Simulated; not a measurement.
A: PdCl2 (space group Pnnm), a = 3.812 Å, b = 11.309 Å, c = 3.361 Å, α = β = γ = 90.00°
B: Li₅SbO₅ (space group C2/m), a = 9.673 Å, b = 4.029 Å, c = 5.800 Å, α = γ = 90.00°, β = 108.95°
C: YOF (space group R-3m), a = b = 3.7742 Å, c = 18.8184 Å, α = β = 90.00°, γ = 120.00°
D: HfO2 (tetragonal-ZrO2 type, space group P4_2/nmc), a = b = 3.567 Å, c = 5.166 Å, α = β = γ = 90.00°

Scan: energy against volume (even scaling of the relaxed cell, symmetry kept). One method and one kind of scan serve all of them; meshes and ranges differ. All were relaxed with their symmetry unable to fall. HfO2 is run without spin polarisation. PdCl2 is run without spin polarisation and with no Hubbard U. Spin-orbit coupling is left out. The relaxation of PdCl2 began in P2/m and ended in this group. This is a high-temperature form of HfO2. YOF is run without spin polarisation.

Task: Rank these by bulk modulus at fixed cell shape (fitted) (lowest first), as PBEsol (plane waves to 420 eV, PAW, scalar-relativistic) gives it.

Result: A (16.5 GPa), B (97.9 GPa), C (143 GPa), D (207 GPa)

(A scan under strain: stresses follow from slopes of the energy per volume, elastic moduli from its curvatures.)
